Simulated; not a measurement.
SrPb3 (Cu3Au type, Pm-3m) at seven volumes, PBEsol in a plane-wave PAW code, scaled uniformly. One row is withheld.

| V (Å³/atom) | P (GPa) |
|---|---|
| 27.467 | ? |
| 28.373 | 2.89 |
| 29.278 | 1.32 |
| 30.184 | 0.00 |
| 31.089 | -1.12 |
| 31.995 | -2.08 |
| 32.900 | -2.89 |

Question: Fit the shown pressures and predict the withheld one.

Answer: Third-order Birch–Murnaghan: P = (3/2)B₀(x^(7/2) − x^(5/2))[1 + (3/4)(B′ − 4)(x − 1)] with x = (V₀/V)^(2/3). Least squares on the six rows gives V₀ = 30.184 Å³/atom, B₀ = 40.63 GPa, B′ = 4.48. At V = 27.467, x = 1.0649 and P = 4.74 GPa. The run itself gave 4.76 GPa.

The workflow started from an entry of the Crystallography Open Database (COD); the relaxed space group is not among those it files for this formula. COD files the formula under space group No. 123. Its standing as an ambient phase is unchecked. The cell was relaxed with PBEsol under the symmetry of its start; its stability against distortions is not shown here. Spin–orbit coupling is left out wherever it is not named.

Potentials: the later of the program's two PAW sets.
